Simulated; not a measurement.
## Property card for Ni

Ni:
```cif
data_Ni
_chemical_formula_sum 'Ni1'
_space_group_name_H-M_alt 'P 1'
_space_group_IT_number 1
_cell_length_a 2.32813
_cell_length_b 2.32813
_cell_length_c 2.32813
_cell_angle_alpha 90.000
_cell_angle_beta 90.000
_cell_angle_gamma 90.000
loop_
_space_group_symop_operation_xyz
  'x, y, z'
loop_
_atom_site_label
_atom_site_type_symbol
_atom_site_fract_x
_atom_site_fract_y
_atom_site_fract_z
_atom_site_occupancy
Ni1 Ni 0.00000 0.00000 0.00000 1
```
Starting moments (μB, in the order of the atoms Ni): 0.5.

Space group Pm-3m (No. 221), simple cubic; conventional cell a = 2.328 Å, b = 2.328 Å, c = 2.328 Å, α = 90.00°, β = 90.00°, γ = 90.00°.

Method: DFT-PBE with PAW potentials. Structure relaxed to zero pressure with the same functional. Other levels are named where they apply.

### Cell and energy

```
Quantity              Value
---------------  ----------
Volume per atom    12.62 Å³
Density          7.72 g/cm³
```

### Electronic structure

```
Item                                                                       Result
------------------------------------  -------------------------------------------
Electronic character                                            metallic (no gap)
Density of states at the Fermi level  2.0 states/eV per atom (mean over ±0.08 eV)
```

### Magnetism

```
Item                                                Result
----------------------------------------  ----------------
Magnetic order                               ferromagnetic
Net moment                                0.51 μB per atom
```

### Mechanics

```
Quantity                                                                Value
-------------------------------------  --------------------------------------
Bulk modulus (Birch–Murnaghan fit)                                  1370 kbar
Pressure derivative B′                                                    5.7
Elastic constants (relaxed ions, GPa)      C11 = 351, C12 = 34.5, C44 = -31.8
Mechanical stability                   unstable (C has a negative eigenvalue)
```

A made-up cell: these elements were put on the sites of a structure type; neither database checked (COD, Materials Project) lists it. It is not the phase usual at ambient conditions (space group No. 225). Symmetry was held in the PBE relaxation. Spin order of the final state: ferromagnetic, chosen from 3 collinear starts compared on coarse meshes (ties went to the first, and starts can fall back to one state), not a proven ground state. As this level gives no gap, shear constants depend on the k-mesh and smearing (Fermi–Dirac, 0.1 eV here). On the denser mesh and wider smearing of the elastic run this cell carries a stress of 0.7 GPa.

Potentials: the later of the program's two PAW sets.
